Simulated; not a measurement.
NaNbO₃ in space group Pnma (No. 62; Na on 4c, Nb on 4a, O on 4c, O on 8d) under volume change, DFT-PBEsol with PAW potentials, shape and atoms relaxed at each volume. This is a model cell of the GdFeO₃ type, not the antiferroelectric Pbcm phase that NaNbO₃ has at room temperature.

| V (Å³/atom) | E − E(relaxed) (meV/atom) | P (GPa) | gap on the k-mesh (eV) |
|---|---|---|---|
| 10.668 | 42.0 | 13.85 | 2.47 |
| 11.020 | … | … | … |
| 11.372 | 4.2 | 3.91 | 2.20 |
| 11.723 | 0.0 | -0.01 | 2.05 |
| 12.075 | 3.7 | -3.35 | 1.90 |
| 12.427 | 14.3 | -6.17 | 1.75 |
| 12.778 | … | … | … |

Question: Complete the blanks.

Answer: 
- 12.778, E − E(relaxed) (meV/atom): 30.5
- 12.778, P (GPa): -8.77
- 12.778, gap on the k-mesh (eV): 1.62
- 11.020, E − E(relaxed) (meV/atom): 17.7
- 11.020, P (GPa): 8.49
- 11.020, gap on the k-mesh (eV): 2.34

Question: What does a third-order Birch–Murnaghan fit give for V₀, B₀ and B′?

Answer: V₀ = 11.72 Å³/atom, B₀ = 121 GPa, B′ = 4.1.

Question: How does the gap respond to pressure near equilibrium?

Answer: dE_g/d ln V ≈ -4.8 eV, so dE_g/dP = −(dE_g/d ln V)/B₀ ≈ 40 meV/GPa (for the gap sampled on this mesh).

The cell was relaxed with PBEsol under the symmetry of its start. No spin polarisation was allowed. Scalar-relativistic: spin–orbit coupling is off unless named, which matters more the heavier the elements.

Potentials: the later of the program's two PAW sets.
